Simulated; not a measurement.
YN (rock salt)

```
CELL_PARAMETERS angstrom
      0.00000     4.85616     4.85616
      2.42808     2.42808     4.85616
      2.42808     2.42808     0.00000
ATOMIC_POSITIONS crystal
  Y  0.00000 0.00000 0.00000
  Y  0.50000 0.00000 0.00000
  N  0.00000 0.50000 0.50000
  N  0.50000 0.50000 0.50000
```

The atoms are displaced by Q × the pattern below (from a DFPT mode at X = (0.5, 0.5, 0.0), largest move 1; Q in Å), at fixed cell. It is one choice among 2 degenerate patterns. (q is in reciprocal vectors of the primitive cell; the cell shown is doubled to hold the pattern.)

```tsv
atom	x	y	z
Y1	0.000	1.000	0.000
Y2	0.000	-1.000	0.000
N3	0.000	0.458	0.000
N4	0.000	-0.458	0.000
```

Level of theory: PBEsol (plane waves to 420 eV, PAW, scalar-relativistic). k mesh 12×12×12 (Γ-centred), Fermi-Dirac smearing 0.05 eV. The relaxation of YN began in P3_121 and ended in this group. YN is run without spin polarisation. YN was relaxed with its symmetry unable to fall.

At one point of the scan the forces (eV/Å) are:

| atom | Fx | Fy | Fz |
|---|---|---|---|
| Y1 | 0.000 | 0.872 | 0.000 |
| Y2 | 0.000 | -0.872 | 0.000 |
| N3 | 0.000 | 0.211 | 0.000 |
| N4 | 0.000 | -0.211 | 0.000 |

**Question.** Which point is it?
A) Q = -0.083 Å
B) Q = -0.067 Å
C) Q = -0.033 Å
D) Q = -0.100 Å

**Answer.** A, Q = -0.083 Å

(A displaced cell: forces are minus the slopes of the energy, force constants its curvatures, and phonons follow from these.)
